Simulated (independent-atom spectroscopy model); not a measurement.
# Data sheet for NaCu₂S₂O₁₀ from an independent-atom model

Density 3.266 g/cm³ (from a DFT-relaxed cell); formula mass 374 g/mol; mass fractions Na 6.1 %, Cu 34.0 %, S 17.1 %, O 42.8 %.

**Electron mean free paths.** Computed with TPP-2M (inelastic) and free-atom Dirac partial waves (elastic, transport); the effective attenuation length for overlayers is L = λ(1 − 0.738 ω) with albedo ω = λ/(λ + λ_tr). The TPP-2M gap parameter is set to 0, which shortens the paths if the solid is an insulator. Both formulas are extrapolated above 2 keV.

TPP-2M valence count per formula unit: 95; free-electron plasmon energy 26.2 eV.

```
energy (eV)  inelastic λ (nm)  elastic (nm)  transport (nm)  albedo  attenuation length (nm)
        300              1.00         0.752            2.27   0.306                    0.775
        399              1.20         0.892            3.25   0.270                    0.962
       1000              2.33          1.61            11.3   0.170                     2.03
       2000              4.01          2.64            32.3   0.110                     3.68
       2570              4.91          3.20            48.0   0.093                     4.57
       3000              5.57          3.59            61.3   0.083                     5.23
       5000              8.51          5.39             141   0.057                     8.15
       8000              12.6          7.95             310   0.039                     12.3
```

**Photon attenuation.** Calculated by the mixture rule from the Elam, Ravel and Sieber tables (narrow beam).

```csv
hν (keV),μ/ρ (cm²/g),half-value layer (mm),photo (%),coherent (%),incoherent (%)
5,152.1,0.0140,98.9,1.0,0.0
8.048,40.21,0.0528,97.4,2.4,0.2
10,85.44,0.0248,99.0,0.9,0.1
20,13.12,0.162,96.6,2.3,1.0
59.54,0.7184,2.95,72.0,7.5,20.5
86.8,0.3337,6.36,49.3,8.3,42.4
150,0.1675,12.7,18.4,6.1,75.6
172,0.1501,14.1,13.5,5.2,81.3
222,0.1273,16.7,7.4,3.8,88.9
356,0.1003,21.2,2.4,1.9,95.7
```

**X-ray optical constants.** With n = 1 − δ + iβ, δ and β are computed by summing Henke factors over the formula unit; they are rough near edges. The attenuation length counts photoabsorption alone, and no critical angle is given where β exceeds 0.3 δ.

```
hν (eV)          δ          β  attenuation length (μm)  critical angle (°)
  183.3  1.174e-02  6.645e-03                   0.0810                   –
    252  7.163e-03  2.834e-03                    0.138                   –
    369  3.593e-03  9.514e-04                    0.281                4.86
  676.8  1.172e-03  3.723e-04                    0.392                   –
 1253.6  3.976e-04  1.027e-04                    0.767                1.62
   2690  9.029e-05  9.719e-06                     3.77               0.770
 6403.8  1.596e-05  3.757e-07                     41.0               0.324
 6930.3  1.358e-05  2.772e-07                     51.4               0.299
  12700  4.081e-06  1.147e-07                     67.7               0.164
22162.9  1.342e-06  1.381e-08                      322              0.0939
```

The total electron density is 0.951 per Å³.

**Photoelectron survey.** Simulated survey. Each area is atoms × Dirac-Hartree-Slater cross section × dipole angular factor (unpolarised light) × TPP-2M mean free path, with flat transmission and tabulated elemental binding energies, so there are no chemical shifts. The TPP-2M gap parameter is set to 0, which shortens the paths if the solid is an insulator. At this photon energy non-dipole terms are ignored and TPP-2M is extrapolated. Listed are full shells bound by more than 14 eV, with kinetic energy above 150 eV and area above 1 % of the strongest (a doublet is listed only if both partners pass the cuts on binding and kinetic energy, and then whole if its stronger partner passes 1 %); Auger lines and the 2s levels of N, O and F are left out, and shallow levels are bands in real solids.

Conditions: photon energy 9251.7 eV, 90° between source and analyser.

| binding energy (eV) | assignment | relative intensity |
| --- | --- | --- |
| 75.1 | Cu 3p3/2 | 3.8 |
| 77.3 | Cu 3p1/2 | 2.1 |
| 122.5 | Cu 3s | 10.8 |
| 230.9 | S 2s | 8.6 |
| 532.0 | O 1s | 36.3 |
| 932.7 | Cu 2p3/2 | 27.7 |
| 952.3 | Cu 2p1/2 | 15.1 |
| 1070.8 | Na 1s | 13.2 |
| 1096.7 | Cu 2s | 68.0 |
| 2472.0 | S 1s | 100.0 |
| 8979.0 | Cu 1s | 68.8 |
